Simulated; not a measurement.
A starting guess for GaP:

```yaml
crystal:
  lattice:
    - [0.00000, 2.69884, 2.69884]
    - [2.69884, 0.00000, 2.69884]
    - [2.69884, 2.69884, 0.00000]
  atoms:
    - { symbol: P, position: [0.75000, 0.75000, 0.75000] }
    - { symbol: Ga, position: [0.00000, 0.00000, 0.00000] }
```

Task: What pressure does DFT-PBEsol with PAW potentials find here?

Result: 2.0 GPa.

Task: Cell and atoms are relaxed under the start's symmetry. What changes?

Result: The volume grows by 2.3 % and the energy changes by -3 meV/atom; space group F-43m. Structure at the end of this first relaxation, on an 8×8×8 k-mesh:
```yaml
crystal:
  lattice:
    - [0.00000, 2.71894, 2.71894]
    - [2.71894, 0.00000, 2.71894]
    - [2.71894, 2.71894, 0.00000]
  atoms:
    - { symbol: P, position: [0.75000, 0.75000, 0.75000] }
    - { symbol: Ga, position: [0.00000, 0.00000, 0.00000] }
```

Symmetry was held in the PBEsol relaxation. Spin–orbit coupling is left out wherever it is not named.

Potentials: the later of the program's two PAW sets.
